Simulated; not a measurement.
A plane-wave DFT run (scalar-relativistic PAW potentials unless the input names others): input and command.

```yaml
crystal:
  lattice:
    - [3.9429690362, 0.0, 0.0]
    - [-1.9714845181, 3.4147113517, 0.0]
    - [0.0, 0.0, 5.5334947139]
  atoms:
    - { symbol: Si, position: [0.6666666667, 0.3333333333, 0.8746386442], spin: 0.2 }
    - { symbol: Si, position: [0.3333333333, 0.6666666667, 0.3746386442], spin: 0.2 }
    - { symbol: Ge, position: [0.6666666667, 0.3333333333, 0.5003603558], spin: 0.2 }
    - { symbol: Ge, position: [0.3333333333, 0.6666666667, 0.0003603558], spin: 0.2 }
basis:
  ecutwfc: 420
kpoints:
  mp_grid: { grid: [12, 12, 6], shift: [0.5, 0.5, 0.5] }
hamiltonian:
  xc: lda
scf:
  occupations: { method: gaussian, width: 0.03 }
output:
  forces: true
  eigenvalues: true
  stress: true
magnetization:
  spin_polarized: true
```

```bash
dft run input.yaml --threads 1 --pin off --max-ram 2560MiB --backend cpu --events-out ev --progress --plain --runs-dir out
```

Abridged log:
```
Warning: crystal.symmetry: narrowed to the stabiliser of the k-point mesh — unitary ops 12 → 4; excluded 8 operations that carry a point of the 12×12×6 mesh (shift [0.5, 0.5, 0.5]) off the mesh (the run samples exactly the mesh kpoints.mp_grid names, as under crystal.symmetry.detect: false, and its converged state has the mesh's symmetry, not the crystal's; ε∞, the Born charges and the force constants of a linear response (`dielectric:` by the response, `phonons.method: dfpt`) are averaged over those of the crystal's operations that the state keeps within a tolerance, where `mesh_tensors`, `un ...
Pseudopotentials: kind: paw
Pseudopotential: Si, paw, valence charge 4, recommended cutoff 420 eV (normal)
Pseudopotential: Ge, paw, valence charge 14, recommended cutoff 420 eV (normal)
Functional definition: SPW92
Crystal: 4 atoms, lattice volume = 74.504 Å³
Basis set: ecut = 420 eV, 1483 PW (Γ)
Bands: 23, of which v1, the nominal top of the filled ones, is band 18 counted from 1 (17 counted from 0)
Symmetry: 4 space group operations
k-points: 126 of 864 (time reversal used)
Initial density: superposition of atomic densities (chi_scale 0.1, normalization cell)
Starting moments: Σ|m| = 0.8 μB on 4 of 4 sites
Initial wavefunctions: pseudopotential atomic-orbital guess
Functional: x = slater, c = lda
SCF iter   1: F=—  HF=-9647.592611 eV  |F-HF|=—  |Δ(HF+E_count)|=         —  Δρ=3.04e-2 (↑2.83e-2 ↓3.04e-2) dr2=1.85e0  dr2_m=1.70e-1  M=0.020 μB ∫|m|=0.034 μB  β_m=0.30  ethr=3.10e-3  ⟨swp⟩=6.4  Hψ=27786  notcnv=0
spin=Collinear: Kerker preconditioning applied to the charge; magnetization (m = ρ↑ − ρ↓) channel mixes plain (no charge-response kernel on spin).
SCF iter   2: F=—  HF=-9647.379885 eV  |F-HF|=—  |Δ(HF+E_count)|=   2.13e-1  Δρ=2.32e-2 (↑2.11e-2 ↓2.32e-2) dr2=1.18e0  dr2_m=8.38e-2  M=0.017 μB ∫|m|=0.026 μB  β_m=0.30  ethr=3.10e-3  ⟨swp⟩=1.0  Hψ=7812  notcnv=0
SCF iter   3: F=—  HF=-9646.989868 eV  |F-HF|=—  |Δ(HF+E_count)|=   3.90e-1  Δρ=1.01e-2 (↑7.50e-3 ↓1.01e-2) dr2=5.96e-2  dr2_m=4.12e-2  M=0.019 μB ∫|m|=0.022 μB  β_m=0.30  ethr=3.10e-3  ⟨swp⟩=2.1  Hψ=8674  notcnv=0  defer=2
SCF iter   4: F=—  HF=-9646.986395 eV  |F-HF|=—  |Δ(HF+E_count)|=   3.47e-3  Δρ=6.74e-3 (↑5.53e-3 ↓6.74e-3) dr2=3.29e-2  dr2_m=2.04e-2  M=0.015 μB ∫|m|=0.018 μB  β_m=0.30  ethr=1.66e-4  ⟨swp⟩=2.0  Hψ=8248  notcnv=0  defer=243
SCF iter   5: F=—  HF=-9646.984637 eV  |F-HF|=—  |Δ(HF+E_count)|=   1.76e-3  Δρ=4.41e-3 (↑4.41e-3 ↓3.56e-3) dr2=4.26e-3  dr2_m=1.02e-2  M=0.008 μB ∫|m|=0.011 μB  β_m=0.30  ethr=9.14e-5  ⟨swp⟩=3.0  Hψ=11067  notcnv=0  defer=243
SCF iter   6: F=—  HF=-9646.984984 eV  |F-HF|=—  |Δ(HF+E_count)|=   3.48e-4  Δρ=2.77e-3 (↑2.75e-3 ↓2.77e-3) dr2=5.18e-4  dr2_m=5.07e-3  M=0.005 μB ∫|m|=0.008 μB  β_m=0.30  ethr=1.18e-5  ⟨swp⟩=2.1  Hψ=10008  notcnv=0  defer=243
Mixer restart at iter 6: flushing history
spin-set hold released at iteration 6 (site moments contracting): the magnetisation degrees of freedom join the quasi-Newton model from the next iteration; the mixer history was flushed
SCF iter   7: F=—  HF=-9646.985279 eV  |F-HF|=—  |Δ(HF+E_count)|=   2.95e-4  Δρ=2.01e-3 (↑2.01e-3 ↓1.89e-3) dr2=3.51e-4  dr2_m=2.52e-3  M=0.003 μB ∫|m|=0.006 μB  β_m=0.64  ethr=1.44e-6  ⟨swp⟩=2.0  Hψ=8072  notcnv=0  defer=243
SCF iter   8: F=—  HF=-9646.985771 eV  |F-HF|=—  |Δ(HF+E_count)|=   4.92e-4  Δρ=1.43e-4 (↑1.06e-4 ↓1.43e-4) dr2=3.78e-5  dr2_m=2.37e-6  M=0.000 μB ∫|m|=0.001 μB  β_m=0.58  ethr=9.74e-7  ⟨swp⟩=2.5  Hψ=8775  notcnv=0  defer=243
SCF iter   9: F=—  HF=-9646.985749 eV  |F-HF|=—  |Δ(HF+E_count)|=   2.19e-5  Δρ=6.55e-5 (↑6.55e-5 ↓6.20e-5) dr2=1.62e-5  dr2_m=3.17e-7  M=0.000 μB ∫|m|=0.001 μB  β_m=0.79  ethr=1.05e-7  ⟨swp⟩=2.1  Hψ=8618  notcnv=0  defer=243
SCF iter  10: F=—  HF=-9646.985753 eV  |F-HF|=—  |Δ(HF+E_count)|=   3.85e-6  Δρ=2.00e-5 (↑2.00e-5 ↓1.97e-5) dr2=2.24e-6  dr2_m=3.33e-9  M= 0.000 μB ∫|m|=0.000 μB  β_m=0.90  ethr=4.51e-8  ⟨swp⟩=1.9  Hψ=7026  notcnv=0  defer=243
SCF iter  11: F=—  HF=-9646.985753 eV  |F-HF|=—  |Δ(HF+E_count)|=   1.42e-7  Δρ=4.92e-6 (↑4.92e-6 ↓4.54e-6) dr2=1.32e-7  dr2_m=2.22e-9  M= 0.000 μB ∫|m|=0.000 μB  β_m=0.95  ethr=6.23e-9  ⟨swp⟩=2.2  Hψ=7072  notcnv=0  defer=243
SCF iter  12: F=-9646.985753 eV  HF=-9646.985753 eV  |F-HF|=2.21e-9  |Δ(HF+E_count)|=   2.42e-8  Δρ=1.02e-6 (↑1.02e-6 ↓1.01e-6) dr2=5.55e-9  dr2_m=1.49e-11  M=0.000 μB ∫|m|=0.000 μB  ethr=2.78e-10  ⟨swp⟩=9.4  Hψ=22410  notcnv=0
SCF 1 converged in 12 iterations: F = -9646.985753 eV  dr2 = 5.55e-9
WARN: the starting moments were not kept: the SCF closed with an absolute magnetisation of 4.3e-6 μB, where they sum to 0.8 μB in size (4 sites). That is at most 0.1 of that sum. Measured as dr2_m measures the in/out step, that magnetisation stands 1.2e-12 eV from none, at or under the dr2_threshold of 1.0e-7 eV: it is no larger than a step whose dr2_m would equal this threshold. The system may hold no moment; this SCF shows only that its start led to no more than that. To try another start: raise the starting moments (crystal.atoms[].spin, magnetization.per_species, magnetization.initial_magn ...
SCF converged after 12 iterations
Magnetization: 0.0000 μB (18.0000 up, 18.0000 down)
Absolute magnetization: 0.0000 μB (∫|ρ↑−ρ↓|, with the PAW one-centre terms)
Spin contamination: 0.0000 ħ² per cell (⟨S²⟩ above its minimum at these occupations)
Per-site moments (μB) at R_I (Å): [(-4.79507698e-7, 0.85431510), (-4.79507698e-7, 0.85431510), (3.68424654e-7, 0.85431510), (3.68424653e-7, 0.85431510)]
Free energy (F): -9646.985753 eV
Harris-Foulkes:  -9646.985753 eV  (|F-HF|=2.21e-9)
Internal energy: -9646.985563 eV  (E = F + TS)
E sigma→0 (E₀):  -9646.985658 eV
Entropy (-TS):   -0.000190 eV (-0.048 meV/atom)
Fermi energy:    8.756804 eV
--- Forces (eV/Å), atoms counted from 1 ---
  atom   1  Si     0.00452571    -0.00261292     3.81067279
  atom   2  Si    -0.00452571     0.00261292     3.81067279
  atom   3  Ge     0.00491955    -0.00284030    -3.81066563
  atom   4  Ge    -0.00491955     0.00284030    -3.81066563
--- Stress (GPa, compression-positive) ---
       -2.081073      -0.045648       0.000000
       -0.045648      -2.133782       0.000000
        0.000000       0.000000      55.149032
  P = ⅓ Tr σ = 16.9781 GPa (169.781 kbar)
```

Apart from outputs and empty bands, the input differs from a reference run on usual settings in magnetization: not typed → {"spin_polarized": true} (small starting moments); kpoints.mp_grid.shift: not typed → [0.5, 0.5, 0.5]; hamiltonian.xc: "pbe" → "lda". The reference, at the same geometry (not necessarily relaxed), gave pressure 22.71 GPa, largest force 4.065 eV/Å, no gap on the mesh. This run converged in 12 SCF iterations (reference: 8) with a total energy on another zero, pressure 16.98 GPa, largest force 3.811 eV/Å, no gap on the mesh.

Time: 15 s on 1 thread of AMD EPYC 9R45 96-Core Processor (Zen 5), with other jobs on the host, peak memory 0.59 GiB.